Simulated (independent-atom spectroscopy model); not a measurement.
**X-ray reflectivity of CdTe / SiC**

Calculated: specular X-ray reflectivity by Parratt recursion with Névot-Croce roughness and Henke factors; no beam divergence or background; θ is the grazing angle of incidence, not 2θ. Photon energy 17479.3 eV; layers from the top.

| layer | density (g/cm³) | thickness (nm) | roughness of its top (nm) |
| --- | --- | --- | --- |
| CdTe | 5.26 | 28.1 | 0.9 |
| SiC | 3.21 | substrate | 0.56 |

| θ (°) | log₁₀ R |
| --- | --- |
| 0.07 | -0.02 |
| 0.09 | -0.02 |
| 0.11 | -0.04 |
| 0.13 | -0.08 |
| 0.15 | -0.71 |
| 0.17 | -1.05 |
| 0.19 | -1.54 |
| 0.21 | -1.90 |
| 0.23 | -1.81 |
| 0.25 | -2.40 |
| 0.27 | -2.50 |
| 0.29 | -2.39 |
| 0.31 | -2.87 |
| 0.33 | -3.14 |
| 0.35 | -2.88 |
| 0.37 | -3.18 |
| 0.39 | -3.79 |
| 0.41 | -3.40 |
| 0.43 | -3.47 |
| 0.45 | -4.16 |
| 0.47 | -4.04 |
| 0.49 | -3.81 |
| 0.51 | -4.24 |
| 0.53 | -4.89 |
| 0.55 | -4.28 |
| 0.57 | -4.38 |
| 0.59 | -5.30 |
| 0.61 | -4.97 |
| 0.63 | -4.68 |
| 0.65 | -5.14 |
| 0.67 | -6.22 |
| 0.69 | -5.16 |
| 0.71 | -5.22 |
| 0.73 | -6.27 |
| 0.75 | -5.94 |
| 0.77 | -5.52 |
| 0.79 | -5.91 |
| 0.81 | -7.66 |
| 0.83 | -6.04 |
| 0.85 | -6.01 |
| 0.87 | -6.78 |
| 0.89 | -6.83 |
| 0.91 | -6.34 |
| 0.93 | -6.60 |
| 0.95 | -7.42 |
| 0.97 | -6.87 |
| 0.99 | -6.77 |
| 1.01 | -7.22 |
| 1.03 | -7.46 |
| 1.05 | -7.13 |
| 1.07 | -7.27 |
| 1.09 | -7.70 |
| 1.11 | -7.60 |
| 1.13 | -7.51 |
| 1.15 | -7.77 |
| 1.17 | -7.98 |
| 1.19 | -7.88 |
| 1.21 | -7.95 |
| 1.23 | -8.20 |
| 1.25 | -8.26 |

The reflectivity stays below one half from 0.15° on. Away from its ends the grid shows 15 minima deeper than 0.02 in log₁₀ R, and log₁₀ R is -8.3 at 1.25°. Above the critical angle this step would barely resolve the fastest fringes.
